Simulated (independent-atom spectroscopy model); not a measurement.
Neutron scattering length density of Ga₂Ge₄Pb₃O₁₄

Material: Ga₂Ge₄Pb₃O₁₄, density 6.689 g/cm³ (from a DFT-relaxed cell). Calculated from tabulated bound coherent scattering lengths (real part) and cross sections, with absorption scaled as 1/v; nuclear scattering only.

Wavelength 2.5 Å.

```
Scattering length density                                : 4.95 × 10⁻⁶ Å⁻²
Critical q                                               : 0.0158 Å⁻¹
Absorption coefficient                                   : 0.0651 cm⁻¹
Incoherent coefficient                                   : 0.00331 cm⁻¹
N × coherent cross section (no crystal structure)        : 0.441 cm⁻¹
1/e length, absorption and incoherent                    : 146 mm
X-ray scattering length density at Cu Kα (rₑNΣf₁, Henke) : 47.2 × 10⁻⁶ Å⁻²
```
